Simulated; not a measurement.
Given:

Ga:
```
Ga
1.0
    4.35411     0.00000     0.00000
   -2.17705     3.77077     0.00000
    0.00000     0.00000     2.71277
Ga
2
Direct
  0.33333   0.66667   0.00000
  0.66667   0.33333   0.00000
```

This is the PBEsol-relaxed structure. Tensor components refer to the Cartesian frame of this cell.

Problem. All from the unnamed program at the PBEsol level (PAW), unless another level is named. Estimate the bulk modulus (Birch–Murnaghan fit).

Solution. 485 kbar.

Problem. Give the highest zone-centre frequency.

Solution. 216 cm⁻¹.

Problem. Predict the elastic constants (relaxed ions, GPa).

Solution. C11 = 84.0, C12 = 46.8, C13 = 12.7, C33 = 115, C44 = -13.9.

Space group P6/mmm. The cell is a constructed one: a structure type filled with these elements; neither database checked (COD, Materials Project) lists it. It is not the phase usual at ambient conditions (space group No. 64). The cell was relaxed with PBEsol under the symmetry of its start. At this level the phase is dynamically unstable (imaginary phonons). As this level gives no gap, shear constants depend on the k-mesh and smearing (Fermi–Dirac, 0.1 eV here). As this level gives no gap, phonon frequencies hold no LO–TO term and depend on the k-mesh and smearing (Fermi–Dirac, 0.1 eV here).

Potentials: the earlier of the program's two PAW sets. The files were generated under PBE; for other functionals the program regenerates the frozen cores, and for LDA and PBEsol the local potential too.
